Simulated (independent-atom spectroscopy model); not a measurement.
# Angle-resolved photoemission from 1.5 nm Cu on MgO

Simulated: angle-resolved photoelectron peak ratio of a uniform film on a substrate, with effective attenuation lengths from TPP-2M inelastic mean free paths (nominal band gaps) corrected for elastic scattering by the single-scattering albedo, Dirac-Hartree-Slater cross sections, magic-angle geometry in the dipole approximation. Angles are from the surface normal. Film Cu (8.58 g/cm³) on MgO (3.58 g/cm³), photon energy 1486.7 eV, peaks Cu 2p3/2 (film) and Mg 1s (substrate).

Attenuation lengths: 0.760 nm for the film peak in the film, 0.374 nm for the substrate peak in the film and 0.545 nm in the substrate.

The ratio is R = R∞·[1 − exp(−d/(L_f cos θ))]/exp(−d/(L_s cos θ)), with L_f and L_s the first two lengths and R∞ = 3.082 the ratio of the bulk signals, which holds the third.

```
emission angle (°)  film/substrate ratio
                 0                   147
                10                   157
                20                   194
                30                   285
```
